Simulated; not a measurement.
Be2C (fluorite or antifluorite type, space group No. 225) at seven volumes, the unnamed program at the HSE06 level (PAW), scaled uniformly. One row is withheld.

| V (Å³/atom) | P (GPa) | gap on the k-mesh (eV) |
|---|---|---|
| 6.055 | 23.63 | 1.98 |
| 6.254 | 14.65 | 1.96 |
| 6.454 | ? | ? |
| 6.654 | 0.00 | 1.92 |
| 6.853 | -5.98 | 1.90 |
| 7.053 | -11.22 | 1.88 |
| 7.252 | -15.81 | 1.86 |

### Question
Fit the shown pressures and predict the withheld one.

### Answer
P = (3/2)B₀(x^(7/2) − x^(5/2))[1 + (3/4)(B′ − 4)(x − 1)] with x = (V₀/V)^(2/3). Least squares on the six rows gives V₀ = 6.654 Å³/atom, B₀ = 213 GPa, B′ = 3.46. At V = 6.454, x = 1.0206 and P = 6.85 GPa. The run itself gave 6.84 GPa.

### Question
Do the same for the gap.

### Answer
A parabola in y = ln(V/V₀) gives E_g = 1.92 + (-0.7)y + (0)y² eV; at y = -0.0305 that is 1.94 eV. The run gave 1.94 eV.

Space group Fm-3m (fluorite or antifluorite type). The cell was relaxed with HSE06 under the symmetry of its start.

Potentials: the later of the program's two PAW sets.
